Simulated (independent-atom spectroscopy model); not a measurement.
# SiO₂: microprobe k-ratios

Material: SiO₂, density 2.2 g/cm³ (nominal value). k-ratios are calculated against notional pure-element standards by Monte Carlo with 8000 tracks; absorption is included, secondary fluorescence is not, and H to Be give no line. Absorption of lines under 1 keV comes from tables that are poor there, so their k-ratios are uncertain by tens of per cent; lines near an edge of the matrix are ill-defined too.

Input settings:

```yaml
task: "epma"
elements: ["Si", "O"]
counts: [1, 2]
density: 2.2   # g/cm^3
beam_energy: 5.0   # keV
take_off_angle: 40   # deg
```

Beam 5 keV at normal incidence, take-off angle 40°.

```tsv
line	mass share (%)	k-ratio	k / mass fraction	escaping fraction	mean depth (nm)
Si Kα	46.7	0.429	0.92	0.98	100
O Kα	53.3	0.499	0.94	0.83	130
```

Run: 0.23 s of CPU time on 1 thread of Intel(R) Xeon(R) Processor @ 2.60GHz (shared host), peak memory 0.87 GiB. The time includes the standards where they had not yet been cached.
